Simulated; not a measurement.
Question: Each is relaxed and computed with an electronic-structure code at the r²SCAN level (PAW). Which is the only metal?
A. Si3N4, Fd-3m (Si on 16c, Si on 8b, N on 32e)
B. SiGe, CsCl type
C. CsGeI3, R3m (Cs on 3a, Ge on 3a, I on 9b)
D. MgO, CsCl type

Answer: B, SiGe, CsCl type. SiGe: metal; CsGeI3: gap 1.10 eV (direct); Si3N4: gap 4.03 eV; MgO: gap 3.49 eV (indirect). Constructed cells (a structure type filled with these elements, in neither database checked): SiGe, CsCl type. Not the usual ambient phase: MgO, CsCl type; Si3N4, Fd-3m (the high-pressure spinel form). Standing as an ambient phase not checked: CsGeI3, R3m (Cs on 3a, Ge on 3a, I on 9b). Unstable at this level: MgO, CsCl type. All cells were relaxed under the symmetry of their starts (and spin orders); stability against distortions was not tested throughout. Spin–orbit coupling is left out wherever it is not named.

Potentials: the later of the program's two PAW sets.
